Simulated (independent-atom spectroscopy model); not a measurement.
Line intensities are computed for a thin foil, without absorption or detector efficiency. Only a fixed set of main lines is modelled (Kα, Kβ; from Sc Lℓ, Lη, Lα, Lβ1-4,6,15, Lγ1-3; from Gd Mα and Mβ, which are rough), and Siegbahn partners within 80 eV are merged at their weighted mean. Lines under 0.5 % are left out. Conditions: 200 keV beam, spectrum up to 10 keV.

**Question.** Which composition gives this spectrum?

| energy (keV) | relative intensity |
| --- | --- |
| 0.395 | 9.0 |
| 0.401 | 3.2 |
| 0.452 | 22.1 |
| 0.458 | 8.2 |
| 0.525 | 62.1 |
| 0.529 | 3.0 |
| 4.509 | 100.0 |
| 4.932 | 13.0 |

In this model the signal per atom, relative to the largest, is 1.00 for the peak at 4.509, 0.497 for the peak at 0.525.

A. Ti₃O₅
B. TiO₂
C. Ti₅O₉
D. Ti₄O₅

**Answer.** D. Assignments: 0.395 Ti Lℓ, 0.401 Ti Lη, 0.452 Ti Lα1,2, 0.458 Ti Lβ1, 0.525 O Kα1,2, 0.529 Ti Lβ3,4, 4.509 Ti Kα1,2, 4.932 Ti Kβ1,3. Intensity over signal per atom gives Ti 100.0/1.00 ≈ 100, O 62.1/0.497 ≈ 120, in the ratio 4 : 5.
